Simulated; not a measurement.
## CaH2CClO3 — quadrupolar parameters

The cell is a Materials Project structure (computed, not necessarily an observed phase), atoms as given.

Space group C2/m (No. 12); a = 9.8447, b = 7.4992, c = 7.1015 Å, β = 130.89°.

```csv
site,Wyckoff,site symmetry,x,y,z
Ca,4i,m,0.1366,0.0000,0.3911
H,8j,1,0.4088,0.7678,0.9703
C,4h,2,0.5000,0.1039,0.5000
Cl,4i,m,0.7620,0.0000,0.1303
O11,8j,1,0.3885,0.1797,0.5073
O15,4g,2,0.5000,0.6860,0.0000
```

One atom of each set is listed; the run and its k-mesh use a cell of 16 atoms with edges of 6.19, 6.19, 7.10 Å.

All values are calculated (DFT, r2SCAN, plane waves and PAW, scalar-relativistic, 500 eV cutoff, Γ-centred 6×6×6 k-points, Fermi–Dirac smearing 0.05 eV), not measured.

Conventions: |V_zz| ≥ |V_yy| ≥ |V_xx|, η = (V_xx − V_yy)/V_zz, C_Q = eQV_zz/h.

43Ca: I = 7/2, Q = -40.80 mb; ²H: I = 1, Q = 2.858 mb; ³⁷Cl: I = 3/2, Q = -63.93 mb; ¹⁷O: I = 5/2, Q = -25.58 mb. Nuclear quadrupole moments: year-2017 set (Pyykkö).

```csv
site,atoms,first shell,"V_xx, V_yy, V_zz (10²¹ V/m²)",η,C_Q (MHz)
Ca,2,"6 O at 2.44–2.57 Å, 2 Cl at 2.84–2.85 Å","-0.43, -0.59, 1.02",0.16,-1.01
H,4,1 O at 0.99 Å; also 1 Cl at 2.19 Å,"-1.48, -1.84, 3.32",0.11,0.229
C,2,"2 O at 1.27 Å, 1 C at 1.56 Å; also 2 Ca at 3.22 Å","-1.29, -2.43, 3.72",0.31,–
Cl,2,2 Ca at 2.84–2.85 Å; also 2 H at 2.19 Å,"-0.22, -1.68, 1.90",0.77,-2.94
O11,4,1 C at 1.27 Å; also 2 Ca at 2.44–2.57 Å,"2.59, 9.98, -12.57",0.59,7.78
O15,2,"2 H at 0.99 Å, angle 103°; also 2 Ca at 2.56 Å","0.89, 12.04, -12.93",0.86,8.00
```

At H V_zz points along its bond to O (within 2°). At C V_zz stands upright on the plane through its three neighbours (within 1°).

C has no stable isotope with a ground-state quadrupole moment in the table, so no C_Q is given.

At this cell the principal stresses reach 5 GPa in size with r2SCAN, which can matter for small gradients. The largest force is 0.7 eV/Å, so the atoms aren't at the calculated equilibrium and relaxing them would move these values. The lattice is static: at room temperature water may turn and average the couplings of its hydrogen.

The run took 66 s of wall time (55 s of CPU time) and 1.4 GiB at its peak, on 1 thread of Intel Xeon 6975P-C (Granite Rapids) (x86_64; 16 cores open to the job, memory cap 2.5 GiB, no GPU), a shared host with a load of 0.3 a core.
